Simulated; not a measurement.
BaTaBi2 and its competing phases

These are results of an electronic-structure code, DFT PBE, scalar-relativistic, plane waves, PAW, not measurements. All cells share a 420 eV cutoff and Γ-centred k meshes spaced at most about 0.3 Å⁻¹ (about 0.25 or finer for metals, 2π included). No spin polarisation.

Energies over the elements count from the elements' standard structures at the same level, with no fitted energy shifts.

All energies are static (0 K, no zero-point motion). These runs have no spin–orbit coupling, which can matter for Bi and Ta.

The competitors are the elements and 6 reference phases of this chemical system (from databases or known types: Ba11Bi10, Ba2Bi3, Ba4Bi3, Ba5Bi3, BaBi3, TaBi), relaxed at the same level; other known phases may be missing.

The candidate was reached from: Er2AlCu type (P4/mmm).

```yaml
crystal:
  lattice:
    - [3.66372, 0.00000, 0.00000]
    - [0.00000, 3.66372, 0.00000]
    - [0.00000, 0.00000, 8.57182]
  atoms:
    - { symbol: Ba, position: [0.50000, 0.50000, 0.50000] }
    - { symbol: Ta, position: [0.50000, 0.50000, 0.00000] }
    - { symbol: Bi, position: [0.00000, 0.00000, 0.80340] }
    - { symbol: Bi, position: [0.00000, 0.00000, 0.19660] }
```

Task: Is it stable, and against what?

Result: Not stable. Its formation energy is -0.008 eV/atom. The lowest competing mixture at this composition is this:

```json
{"phase": "Ta", "space group": "-", "source": "element", "share of atoms": "0.2500", "ΔE_f (eV/atom)": "-0.0011"}
{"phase": "Bi", "space group": "-", "source": "element", "share of atoms": "0.1250", "ΔE_f (eV/atom)": "0.000"}
{"phase": "Ba2Bi3", "space group": "Immm (No. 71)", "source": "COD", "share of atoms": "0.6250", "ΔE_f (eV/atom)": "-0.791"}
```

The lowest database cell of Ta (-0.0011) lies slightly below the reference, hence the non-zero entry.

The mixture lies at -0.495 eV/atom, and the candidate lies 0.49 eV/atom above it. The candidate matches no cell in the subsets of the Crystallography Open Database and the Materials Project at hand. A phase this far over the hull is unlikely to be made.
